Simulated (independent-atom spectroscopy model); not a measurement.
Calculated for a thin film: kinematic factor at the mean atomic weight, Rutherford cross section in the laboratory frame with L'Ecuyer screening, area = atoms × cross section. Energy loss, isotope splitting and nuclear resonances are left out, resolution is ideal, and atoms about as light as the ion give no peak. Conditions: 2 MeV ⁴He ions, scattering angle 160°.

Problem. Which composition gives this spectrum?

| energy (keV) | relative intensity |
| --- | --- |
| 1120 | 6.2 |
| 1830 | 27.0 |
| 1848 | 100.0 |

In this model the signal per atom, relative to the largest, is 0.0264 for the peak at 1120, 0.809 for the peak at 1830, 1.00 for the peak at 1848.

A. LuAlAu
B. LuAl₇Au₃
C. Lu₂Al₁₄Au₃
D. Lu₂Al₅Au₅

Solution. B. Assignments: 1120 Al, 1830 Lu, 1848 Au. Intensity over signal per atom gives Al 6.2/0.0264 ≈ 230, Lu 27.0/0.809 ≈ 33, Au 100.0/1.00 ≈ 100, in the ratio 7 : 1 : 3.
